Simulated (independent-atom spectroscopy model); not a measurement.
Simulated ion backscattering from a thin film (Rutherford cross sections with L'Ecuyer screening, mean atomic weights, no energy loss or resonances); ideal resolution, and atoms about as light as the ion give no peak. Conditions: 0.3 MeV ¹H ions, scattering angle 170°.

**Question.** Which composition gives this spectrum?

```csv
energy (keV),relative intensity
281.7,24.7
289.7,34.8
291.6,100.0
```

In this model the signal per atom, relative to the largest, is 0.247 for the peak at 281.7, 0.696 for the peak at 289.7, 1.00 for the peak at 291.6.

A. Pr₂InCu₂
B. PrIn₆Cu₆
C. PrInCu
D. Pr₂In₃Cu

**Answer.** A. Assignments: 281.7 Cu, 289.7 In, 291.6 Pr. Intensity over signal per atom gives Cu 24.7/0.247 ≈ 100, In 34.8/0.696 ≈ 50, Pr 100.0/1.00 ≈ 100, in the ratio 2 : 1 : 2.
